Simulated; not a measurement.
SrTiO3: structures and their energies

22 relaxations of SrTiO3 ended in the 9 entries below. Tetragonal I4/mcm, the measured low-temperature phase, was relaxed too; it has no row of its own and comes out level with the first entry within the accuracy. The numbers are results of PBEsol (plane waves to 420 eV, PAW, scalar-relativistic), not measurements.

| # | space group | Pearson | type | E − E(lowest) (eV/atom) | V (Å³/atom) | gap (eV, no SOC) | coordination | runs ending here | spin order |
|---|---|---|---|---|---|---|---|---|---|
| 1 | R-3c | hR10 | AFLOW prototype ABC3_hR10_167_a_b_e (as in LiNbO3) | 0.000 | 11.76 | 2.00 | – | 6 | non-magnetic |
| 2 | Pm-3m | cP5 | cubic perovskite type | 0.001 | 11.78 | 1.85 | Sr 12 (cuboctahedral), Ti 6 (octahedral), O 2 (linear)+4 | 9 | non-magnetic |
| 3 | P2₁ | mP10 | – | 0.101 | 17.13 | 3.85 | – | 1 | non-magnetic |
| 4 | P6₃/mmc | hP10 | – | 0.273 | 13.05 | 1.54 | – | 1 | non-magnetic |
| 5 | P6₃mc | hP10 | – | 0.374 | 13.67 | 1.02 | – | 1 | non-magnetic |
| 6 | R-3c | hR10 | – | 0.482 | 16.37 | 2.73 | – | 1 | non-magnetic |
| 7 | P6/mmm | hP10 | – | 2.07 | 20.85 | 0.00 | – | 1 | non-magnetic |
| 8 | P4/mmm | tP5 | – | 2.64 | 19.93 | 0.00 | – | 1 | non-magnetic |
| 9 | P6/mmm | hP5 | – | 4.02 | 22.79 | 0.00 | – | 1 | ferromagnetic |

Coordination numbers (neighbours up to the widest gap in distance over summed covalent radii, below 1.35; n+m marks a second, longer set; metal–metal contacts left out). R-3c, hR10, AFLOW prototype ABC3_hR10_167_a_b_e (as in LiNbO3), non-magnetic is the lowest of the structures listed here, level within the accuracy with Pm-3m, cP5, cubic perovskite type, non-magnetic.

```cif
data_O18Sr6Ti6
_chemical_formula_sum 'Sr6 Ti6 O18'
_space_group_name_H-M_alt 'R-3c :H'
_space_group_IT_number 167
_space_group_name_Hall '-R 3 2"c'
_cell_length_a 5.50478
_cell_length_b 5.50478
_cell_length_c 13.44399
_cell_angle_alpha 90.000
_cell_angle_beta 90.000
_cell_angle_gamma 120.000
loop_
_atom_site_label
_atom_site_type_symbol
_atom_site_symmetry_multiplicity
_atom_site_Wyckoff_symbol
_atom_site_fract_x
_atom_site_fract_y
_atom_site_fract_z
_atom_site_occupancy
Sr1 Sr 6 a 0.00000 0.00000 0.25000 1
Ti1 Ti 6 b 0.00000 0.00000 0.00000 1
O1 O 18 e 0.52687 0.52687 0.25000 1
```
(The calculation used a cell of 10 atoms; values per cell refer to that cell.)

Probably no minimum, since a slightly shaken restart fell lower: P4/mmm, tP5, non-magnetic (by 2.54 eV/atom, to P2₁). 1 run with a doubtful electronic state, a coarser numerical grid, an end not at rest or a source that can't be used is left out. 1 generated cell of layers, chains or molecules, poorly bound without dispersion, is left out. Each run could gain symmetry but not lose that of its start, so entries can be saddle points. Of a type measured for this composition: Pm-3m, cP5, cubic perovskite type, non-magnetic; the others are generated cells (placed on structure types, drawn at random, substituted or restacked) that were not matched to a known phase here. Each structure is listed in the lowest spin state found for it. Energies are at zero temperature and pressure, without zero-point motion. Each cell has its own k-point mesh; energy differences are given only to the digits this allows. Spin states reached: non-magnetic, ferromagnetic; non-magnetic ones ran without spin or lost their moments; spin orders were not searched systematically. The d or f electrons are treated with no Hubbard U. Gaps of cells over 8 atoms come from the SCF mesh and high-symmetry points alone.
